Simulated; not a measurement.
## HfC: computed property card

HfC:
```cif
data_CHf
_chemical_formula_sum 'Hf1 C1'
_space_group_name_H-M_alt 'P 1'
_space_group_IT_number 1
_cell_length_a 2.88738
_cell_length_b 2.88738
_cell_length_c 2.88738
_cell_angle_alpha 90.000
_cell_angle_beta 90.000
_cell_angle_gamma 90.000
loop_
_space_group_symop_operation_xyz
  'x, y, z'
loop_
_atom_site_label
_atom_site_type_symbol
_atom_site_fract_x
_atom_site_fract_y
_atom_site_fract_z
_atom_site_occupancy
Hf1 Hf 0.00000 0.00000 0.00000 1
C1 C 0.50000 0.50000 0.50000 1
```

Space group Pm-3m (No. 221), CsCl type; conventional cell a = b = c = 2.887 Å, α = β = γ = 90.00°.

Method: DFT-r²SCAN with PAW potentials. The cell and atoms are relaxed at this level. Other levels are named where they apply.

**Cell and energy**

```yaml
volume_per_atom: 12.04 Å³
density: 13.14 g/cm³
Formation energy from the elements (no fitted shifts): 37 kJ/mol of atoms
```

**Electronic structure**

```yaml
electronic_character: metallic (no gap)
Density of states at the Fermi level: 0.89 states/eV per atom (mean over ±0.08 eV)
Gap with spin–orbit coupling: none (metallic)
```

**Mechanics**

```yaml
Bulk modulus (Birch–Murnaghan fit): 216 GPa
Pressure derivative B′: 4.1
Elastic constants (relaxed ions, GPa): C11 = 183, C12 = 233, C44 = -284
mechanical_stability: unstable (C has a negative eigenvalue)
```

**Charges**

```yaml
bader_charges: Hf +1.77, C -1.77 e
```

A made-up cell: these elements were put on the sites of a structure type; neither database checked (COD, Materials Project) lists it. It is not the phase usual at ambient conditions (space group No. 225). The cell was relaxed with r²SCAN under the symmetry of its start. No spin polarisation was allowed. As this level gives no gap, shear constants depend on the k-mesh and smearing (Fermi–Dirac, 0.1 eV here). The references are the lowest solids computed at this level, not always the standard phases. Scalar-relativistic: spin–orbit coupling is off unless named, which matters more the heavier the elements.

Potentials: the earlier of the program's two PAW sets. The files were generated under PBE; for other functionals the program regenerates the frozen cores, and for LDA and PBEsol the local potential too.
